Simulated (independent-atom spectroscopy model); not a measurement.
# Electron backscattering and penetration of Dy₄Mg₃Co₂

Material: Dy₄Mg₃Co₂, density 6.526 g/cm³ (from a DFT-relaxed cell). Monte Carlo simulation with 6000 electron tracks, free-atom Dirac elastic cross sections and the Joy-Luo stopping power; no straggling, secondaries or channelling.

Input settings:

```yaml
task: "sem"
elements: ["Dy", "Mg", "Co"]
counts: [4, 3, 2]
density: 6.526   # g/cm^3
beam_energy: [5, 7, 10]   # keV
tilt: 0   # deg
```

Beam tilt 0° from the normal.

```csv
beam (keV),backscatter coefficient,mean exit energy / beam energy,depth holding 99 % of tracks (nm),median deposition depth (nm),radius holding 90 % of exits (nm)
5,0.39,0.73,180,52,85
7,0.38,0.74,290,84,140
10,0.39,0.74,500,150,260
```

Run: 0.77 s of CPU time on 1 thread of Intel(R) Xeon(R) Processor @ 2.60GHz (shared host), peak memory 0.87 GiB.
